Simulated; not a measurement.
TiS$_{2}$:
Space group P-3m1 (No. 164); a = b = 3.3148 Å, c = 5.4465 Å, α = β = 90.00°, γ = 120.00°

```csv
atom,site,symmetry,x,y,z
Ti,1a,-3m.,0.0000,0.0000,0.0000
S,2d,3m.,0.3333,0.6667,0.2609
```

This is the LDA-relaxed structure.

**Question.** All from LDA in a plane-wave PAW code, unless another level is named. Predict the electronic character.

**Answer.** metallic (no gap).

**Question.** Predict the density of states at the Fermi level.

**Answer.** 0.20 states/eV per atom (mean over ±0.08 eV).

**Question.** Next, the formation energy from the elements (no fitted shifts)?

**Answer.** -135 kJ/mol of atoms.

The cell was relaxed with LDA under the symmetry of its start. The run is not spin-polarised. A crystal of weakly bound layers computed without a dispersion correction: the cell and the soft elastic constants depend strongly on that. The references are the lowest solids computed at this level, not always the standard phases.

Potentials: the later of the program's two PAW sets.
